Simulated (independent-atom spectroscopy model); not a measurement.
**Electron-excited X-ray lines of BaHgGeSe₄**

Material: BaHgGeSe₄, density 5.813 g/cm³ (from a cell in the Crystallography Open Database). Line intensities are computed for a thin foil, without absorption or detector efficiency. Only a fixed set of main lines is modelled (Kα, Kβ; from Sc Lℓ, Lη, Lα, Lβ1-4,6,15, Lγ1-3; from Gd Mα and Mβ, which are rough), and Siegbahn partners within 80 eV are merged at their weighted mean. Lines under 0.5 % are left out.

Conditions: 60 keV beam, spectrum up to 10 keV.

```
energy (keV)  assignment  relative intensity
       1.037       Ge Lℓ                 1.2
       1.188    Ge Lα1,2                25.1
       1.204       Se Lℓ                 4.5
       1.219      Ge Lβ1                10.6
       1.245       Se Lη                 1.7
       1.291    Ge Lβ3,4                 1.4
       1.379    Se Lα1,2               100.0
       1.419      Se Lβ1                42.7
       1.490    Se Lβ3,4                 5.8
       2.195    Hg Mα1,2                36.8
       2.281       Hg Mβ                19.5
       3.954       Ba Lℓ                0.75
       4.465    Ba Lα1,2                19.4
       4.827      Ba Lβ1                 8.5
       4.897    Ba Lβ3,4                 3.3
       5.157   Ba Lβ2,15                 3.1
       5.531      Ba Lγ1                 1.4
       5.804    Ba Lγ2,3                0.76
       8.722       Hg Lℓ                0.86
       9.876    Ge Kα1,2                14.8
       9.899      Hg Lα2                 1.7
       9.989      Hg Lα1                15.1
```

**Question.** How do the shares of the listed intensity compare with the atomic fractions?

**Answer.** Se: 48.5 % of the intensity, 57.1 % of the atoms; Hg: 23.2 % of the intensity, 14.3 % of the atoms; Ge: 16.7 % of the intensity, 14.3 % of the atoms; Ba: 11.7 % of the intensity, 14.3 % of the atoms. Ionisation cross sections and fluorescence yields differ from line to line.
